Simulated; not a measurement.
Question: WS$_{2}$ in space group R3m (No. 160; W on 3a, S on 3a, S on 3a) is relaxed with plane-wave PAW LDA. What lattice parameters of the conventional cell result?

Answer: a = 3.130 Å, c = 18.174 Å.

Question: Give the free coordinates with the occupied sites.

Answer: In one choice of origin and axes:

```csv
atom,site,symmetry,x,y,z
W,3a,3m,0.0000,0.0000,0.0007
S,3a,3m,0.0000,0.0000,0.4199
S,3a,3m,0.0000,0.0000,0.2482
```

Question: Is it a metal or does it have a gap at this level?

Answer: A gap of 0.86 eV, indirect.

The first step of the workflow began from a Materials Project structure, measured or hypothetical; the Crystallography Open Database files this formula in space group No. 160, but the cells were not matched. It is not the phase usual at ambient conditions (space group No. 194). Symmetry was held in the LDA relaxation; of distortions, only those at the zone centre were tested. No spin polarisation was allowed. A crystal of weakly bound layers computed without a dispersion correction: the cell and the soft elastic constants depend strongly on that. Spin–orbit coupling is left out wherever it is not named.

Potentials: the later of the program's two PAW sets.
